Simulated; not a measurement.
A starting guess for Bi:

```xyz
2
Lattice="2.2716 1.3115 3.9601 -2.2716 1.3115 3.9601 0.0000 -2.6230 3.9601" Properties=species:S:1:pos:R:3 pbc="T T T"
Bi     0.0000     0.0000     2.8156
Bi     0.0000     0.0000     9.0646
```

Q: What pressure and largest force component does the unnamed program at the PBEsol level (PAW) find here?

A: -1.3 GPa and 0.17 eV/Å.

Q: Cell and atoms are relaxed under the start's symmetry. What changes?

A: The volume shrinks by 2.7 % and the energy changes by -5 meV/atom; space group R-3m. Structure at the end of this first relaxation, on a coarse k-mesh:
```xyz
2
Lattice="2.2622 1.3061 3.8851 -2.2622 1.3061 3.8851 0.0000 -2.6121 3.8851" Properties=species:S:1:pos:R:3 pbc="T T T"
Bi     0.0000     0.0000     2.7569
Bi     0.0000     0.0000     8.8983
```

Symmetry was held in the PBEsol relaxation. Spin–orbit coupling is left out wherever it is not named.

Potentials: the later of the program's two PAW sets.
